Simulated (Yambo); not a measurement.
Yambo run on GaSb (wurtzite, space group P6_3mc, No. 186). The wavefunctions are norm-conserving PBE (stringent potentials; Quantum ESPRESSO, 114 Ry, scalar-relativistic) ones on a 3×3×2 mesh (44 occupied bands); a = b = 4.3090 Å, c = 7.0921 Å, α = β = 90.00°, γ = 120.00°.

Yambo input:

```
rim_cut
gw0
dyson
el_el_corr
HF_and_locXC
cohsex
em1s
RandQpts= 1000000
RandGvec= 1 Ry
EXXRLvcs= 114 Ry
VXCRLvcs= 456 Ry
Chimod= "HARTREE"
% BndsRnXs
 17 | 397 |
%
NGsBlkXs= 12 Ry
% LongDrXs
 1.0 | 1.0 | 1.0 |
%
ExtendOut
% QPkrange
 1 | 1 | 44 | 45 |
%
```

k points by index: 1 = Γ.

The o-*.qp file then holds:

```
#    K-point    Band    Eo [eV]    E [eV]    E-Eo [eV]    Vxc [eV]    Vnlxc [eV]    Sc|Eo [eV]    Re(Z)    Im(Z)
#
    1    44    0.000000    -2.458252    -2.458252    -13.29000    -14.66311    -1.085148    1.000000    0.000000
    1    45    0.071223    -1.585216    -1.656440    -14.63996    -10.64601    -5.650393    1.000000    0.000000
```
(The two width columns are left out.) Convergence of these settings isn't established.

Spin-orbit coupling is not included.

Geometry relaxed with PBEsol.

This is not the ordinary phase of the substance; no match was found in the copy of COD used, and its stability was not checked.
